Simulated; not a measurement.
A starting guess for SiO$_{2}$:

```yaml
crystal:
  lattice:
    - [3.19244, 0.00000, 0.00000]
    - [0.00000, 3.19244, 0.00000]
    - [0.00000, 0.00000, 4.59357]
  atoms:
    - { symbol: Si, position: [0.00000, 0.00000, 0.00000] }
    - { symbol: Si, position: [0.50000, 0.50000, 0.50000] }
    - { symbol: O, position: [0.00000, 0.50000, 0.20330] }
    - { symbol: O, position: [0.00000, 0.50000, 0.70330] }
    - { symbol: O, position: [0.50000, 0.00000, 0.29670] }
    - { symbol: O, position: [0.50000, 0.00000, 0.79670] }
```

**Question.** What pressure and largest force component does PBE (plane waves, PAW) find here?

**Answer.** 4.8 GPa and 2.37 eV/Å.

**Question.** Cell and atoms are relaxed under the start's symmetry. What changes?

**Answer.** The volume grows by 65.4 % and the energy changes by -786 meV/atom; space group P4_2/nmc. The crystal comes apart into separate sheets of corner-sharing SiO$_{4}$ tetrahedra, stacked along c. PBE lacks the dispersion forces that would hold such sheets together, so c and the volume are only loosely determined. Structure at the end of this relaxation, on an 8×8×5 k-mesh:
```yaml
crystal:
  lattice:
    - [2.83644, 0.00000, 0.00000]
    - [0.00000, 2.83644, 0.00000]
    - [0.00000, 0.00000, 9.62643]
  atoms:
    - { symbol: Si, position: [0.00000, 0.00000, 0.00000] }
    - { symbol: Si, position: [0.50000, 0.50000, 0.50000] }
    - { symbol: O, position: [0.00000, 0.50000, 0.08903] }
    - { symbol: O, position: [0.00000, 0.50000, 0.58903] }
    - { symbol: O, position: [0.50000, 0.00000, 0.41097] }
    - { symbol: O, position: [0.50000, 0.00000, 0.91097] }
```

The cell is a constructed one: a structure type filled with these elements; neither database checked (COD, Materials Project) lists it. It is not the phase usual at ambient conditions (quartz, space group No. 152 or 154). The PBE relaxation kept the symmetry of its start; its stability against distortions is not shown here.

Potentials: the later of the program's two PAW sets.
